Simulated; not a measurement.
## How far is this BeH2 from the hull?

The calculation used DFT PBE, scalar-relativistic, plane waves, PAW. All cells share a 420 eV cutoff and Γ-centred k meshes spaced at most about 0.3 Å⁻¹ (about 0.25 or finer for metals, 2π included). No spin polarisation.

The zero of energy is the elements' standard structures at the same level (H₂ as a molecule); no fitted shifts are applied.

All energies are static (0 K, no zero-point motion). With hydrogen, zero-point motion can shift formation energies by some tens of meV/atom.

The competitors are the elements and 1 reference phase of this chemical system (from databases or known types: BeH2), relaxed at the same level; other known phases may be missing.

The candidate was reached from: 4-connected net, bridging atoms on its edges, bridges bent, changed on relaxing.

```cif
data_structure
_symmetry_space_group_name_H-M 'I4_1/amd:1'
_symmetry_Int_Tables_number 141
_cell_length_a 4.6161
_cell_length_b 4.6161
_cell_length_c 7.6936
_cell_angle_alpha 90.000
_cell_angle_beta 90.000
_cell_angle_gamma 90.000
_cell_volume 163.94
loop_
_atom_site_label
_atom_site_type_symbol
_atom_site_symmetry_multiplicity
_atom_site_Wyckoff_symbol
_atom_site_fract_x
_atom_site_fract_y
_atom_site_fract_z
_atom_site_occupancy
Be1 Be 8 d 0.25000 0.00000 0.37500 1
H1 H 16 g 0.24833 0.25167 0.25000 1
```

Task: Is it stable, and against what?

Result: Not the lowest form: another structure of the same formula lies lower. Its formation energy is 0.436 eV/atom. The lowest competing phase at this composition is this:

```
phase    space group             source  share of atoms  ΔE_f (eV/atom)
 BeH2  Ibam (No. 72)  Materials Project          1.0000          -0.053
```

The candidate lies 0.49 eV/atom above this phase. The candidate matches no cell in the subsets of the Crystallography Open Database and the Materials Project at hand. A phase this far over the hull is unlikely to be made. Shaken at random and relaxed again it fell by 0.42 eV/atom, so it probably isn't a firm minimum.
